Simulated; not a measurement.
In PBE+D3(BJ) in a plane-wave PAW code, Ge2Sb2Te5 in the trigonal phase (R-3m; Pearson symbol hR9) relaxes to a = 4.214 Å, c = 51.622 Å. Te on 3a has 6 nearest neighbours from 2.97 Å (octahedral); Ge has 6 nearest neighbours from 2.95 Å (octahedral); Te on 6c has 6 nearest neighbours from 2.95 Å (octahedral); Sb has 6 nearest neighbours from 2.99 Å (octahedral). Against the elements it lies at -11 kJ/mol of atoms, with no fitted shifts.

The Kohn–Sham gap is 0.24 eV (indirect). Electrons at the band edge weigh 0.086, 0.13, 0.57 mₑ (principal values). The hole mass is 0.031, 0.031, 0.24 mₑ (principal values).

The start of the workflow was typed in or built on a structure type; neither database checked (COD, Materials Project) lists it. It is not the phase usual at ambient conditions (space group No. 164). The PBE+D3(BJ) relaxation kept the symmetry of its start; whether a distortion lowers the energy is not shown. The references are the lowest solids computed at this level, not always the standard phases. Spin–orbit coupling is left out wherever it is not named.

Potentials: the later of the program's two PAW sets.
